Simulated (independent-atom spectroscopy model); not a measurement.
Calculated by the mixture rule from the Elam, Ravel and Sieber tables (narrow beam). Densities come from database cells, mostly DFT-relaxed, and some compounds are hypothetical. Photon energy 150 keV.

Question: Which material comes closest to a target of 0.76 for μ/ρ (cm²/g)?
A. Sr₄FeRuO₈ (5.311 g/cm³)
B. LuB₂Ru (10.359 g/cm³)
C. Te₇Pd₂₀ (10.789 g/cm³)
D. Ba₂ReNiO₆ (7.537 g/cm³)
E. Ho₃Sb₄Pd₈ (10.687 g/cm³)
F. Mg₃Ga₇Co₂ (5.798 g/cm³)

Answer: E. The values are Mg₃Ga₇Co₂ 0.2217; Sr₄FeRuO₈ 0.3044; Te₇Pd₂₀ 0.5523; Ho₃Sb₄Pd₈ 0.7402; Ba₂ReNiO₆ 0.8868; LuB₂Ru 1.010.
